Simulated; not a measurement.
B₂O:
```xyz
6
Lattice="2.5462 0.0000 0.0000 -1.2731 2.2050 0.0000 0.0000 0.0000 9.6719" Properties=species:S:1:pos:R:3 pbc="T T T"
B      0.0000     0.0000     3.9640
B      0.0000     0.0000     5.7079
B      1.2731     0.7350     0.2834
B      0.0000     1.4700     9.3885
O      1.2731     0.7350     3.4093
O      0.0000     1.4700     6.2626
```

Relaxed with PBE+D3(BJ). Special points in fractions of this cell's reciprocal vectors: Γ (0.000, 0.000, 0.000); M (0.500, 0.000, 0.000); K (0.333, 0.333, 0.000); A (0.000, 0.000, 0.500); L (0.500, 0.000, 0.500); H (0.333, 0.333, 0.500).

**Question.** List the band energies nearest the Fermi level at these points for PBE+D3(BJ) (plane waves, PAW).

**Answer.** In eV from the Fermi level; about four levels below and three above (degenerate sets whole), none deeper than 8.9 eV; points with the same levels are listed once.

```tsv
k	below	above
Γ	-5.76 -5.76 -4.45 -2.19	3.50 3.70 3.70
M	-6.54 -6.51 -3.37 -0.06	0.83 2.11 3.18
K	-5.73 -5.73 -5.44 -3.94	2.73 2.73 4.63 4.63
A	-5.76 -5.76 -4.86 -1.82	3.08 3.70 3.70
L	-6.55 -6.53 -3.35 -0.06	0.76 2.40 2.89
H	-5.75 -5.75 -5.44 -3.95	2.76 2.76 4.58 4.58
```

Space group P-3m1. The workflow started from an entry of the Crystallography Open Database (COD), but the relaxed cell is far from the filed one (a = 2.879 Å, c = 7.052 Å): take the structure above as hypothetical, and its levels not as those of the filed B₂O. Whether it is the stable phase at ambient conditions was not checked. The PBE+D3(BJ) relaxation kept the symmetry of its start; whether a distortion lowers the energy is not shown.

Potentials: the later of the program's two PAW sets.
